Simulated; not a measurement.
Consider the following.

GaP:
```
GaP
1.0
    3.86419     0.00000     0.00000
   -1.93210     3.34649     0.00000
    0.00000     0.00000     8.51387
Ga P
3 3
Direct
  0.50000   0.00000   0.00000
  0.00000   0.50000   0.66667
  0.50000   0.50000   0.33333
  0.50000   0.00000   0.50000
  0.00000   0.50000   0.16667
  0.50000   0.50000   0.83333
```

This is the HSE06-relaxed structure.

Q: All from plane-wave PAW HSE06, unless another level is named. Predict the smallest direct gap on the standard path.

A: 1.46 eV.

Q: Give the valence-band maximum.

A: at Γ.

Q: Give the conduction-band minimum.

A: at K (2 equivalent valleys).

Space group P6_222. The cell is a constructed one: a structure type filled with these elements; neither database checked (COD, Materials Project) lists it. It is not the phase usual at ambient conditions (space group No. 216). The HSE06 relaxation kept the symmetry of its start; its stability against distortions is not shown here. The hybrid was solved on a coarse mesh, the path and, where they were found, the r²SCAN edge points; its band edges are the extreme levels among these. Spin–orbit coupling is left out wherever it is not named.

Potentials: the later of the program's two PAW sets.
